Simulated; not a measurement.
PbS and its competing phases

Computed with DFT PBE, scalar-relativistic, plane waves, PAW. Settings: cutoff 420 eV, Γ-centred meshes spaced at most about 0.3 Å⁻¹, and about 0.25 Å⁻¹ or finer for metals (2π included), Gaussian smearing. No spin polarisation.

Formation energies are uncorrected and refer to the elements' standard structures at the same level.

All energies are static (0 K, no zero-point motion). Spin–orbit coupling, which can matter for Pb, is left out. The reference form of S is held partly by dispersion forces, which this level lacks.

The competitors are the elements and 2 reference phases of this chemical system (from databases or known types: PbS, PbS2), relaxed at the same level; other known phases may be missing.

The candidate was reached from: AgAu type (P-6m2).

```yaml
crystal:
  lattice:
    - [4.08794, 0.00000, 0.00000]
    - [-2.04397, 3.54026, 0.00000]
    - [0.00000, 0.00000, 3.78946]
  atoms:
    - { symbol: Pb, position: [0.00000, 0.00000, 0.50000] }
    - { symbol: S, position: [0.66667, 0.33333, 0.00000] }
```

Question: Is it stable, and against what?

Answer: Not the lowest form: another structure of the same formula lies lower. Its formation energy is -0.427 eV/atom. The lowest competing phase at this composition is this:

```tsv
phase	space group	source	share of atoms	ΔE_f (eV/atom)
PbS	Fm-3m (No. 225)	COD	1.0000	-0.550
```

The candidate lies 123 meV/atom above this phase. The guess has relaxed into a known cell: it matches a Materials Project cell. It is metastable at best. Whether it is a true minimum wasn't tested by phonons. It has the tungsten carbide type.
